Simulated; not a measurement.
Crystals of one structure type (CsCl type), relaxed and computed with plane-wave PAW PBEsol.

```tsv
crystal	a (Å)	ΔH_f (eV/atom)	B₀ by P(V) fit (GPa)	highest Γ mode, no LO–TO term (cm⁻¹)	spin order and moments (μB)
SiGe	3.197	0.41	85.1	147	not spin-polarised
NiGe	2.929	-0.12	154	149	moments vanished
SnGe	3.532	0.17	65.7	99	not spin-polarised
GePt	3.142	-0.16	171	89	not spin-polarised
```

Constructed cells (a structure type filled with these elements, in neither database checked): SiGe, CsCl type; NiGe, CsCl type; SnGe, CsCl type; GePt, CsCl type. Began spin-polarised and lost the moments: NiGe, CsCl type. Unstable at this level: SiGe, CsCl type; SnGe, CsCl type. All cells were relaxed under the symmetry of their starts (and spin orders); stability against distortions was not tested throughout. Rows with no word on spin ran without spin polarisation. Scalar-relativistic: spin–orbit coupling is off unless named, which matters more the heavier the elements.

Potentials: the earlier of the program's two PAW sets. The files were generated under PBE; for other functionals the program regenerates the frozen cores, and for LDA and PBEsol the local potential too.

Formation energies count from the lowest solids of the elements computed at the same level, not from gases.
